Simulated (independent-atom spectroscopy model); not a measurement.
Calculated: angle-resolved photoelectron peak ratio of a uniform film on a substrate, with effective attenuation lengths from TPP-2M inelastic mean free paths (nominal band gaps) corrected for elastic scattering by the single-scattering albedo, Dirac-Hartree-Slater cross sections, magic-angle geometry in the dipole approximation. Angles are from the surface normal. Film InSb (5.72 g/cm³) on MgO (3.58 g/cm³), photon energy 9251.7 eV, peaks Sb 2p3/2 (film) and Mg 1s (substrate).

Attenuation lengths: 8.32 nm for the film peak in the film, 12.4 nm for the substrate peak in the film and 12.8 nm in the substrate.

**Question.** The model is R = R∞·[1 − exp(−d/(L_f cos θ))]/exp(−d/(L_s cos θ)), with L_f and L_s the lengths of the film and substrate peaks in the film, and R∞ = 2.366 the ratio of the two bulk signals. How thick is the film?

```tsv
emission angle (°)	film/substrate ratio
0	1.11
10	1.13
20	1.19
30	1.30
40	1.49
45	1.64
50	1.82
55	2.08
```

**Answer.** d = 3.6 nm. At normal emission 1 − exp(−d/L_f) = 0.351 and exp(−d/L_s) = 0.747, which gives R ≈ 1.11.
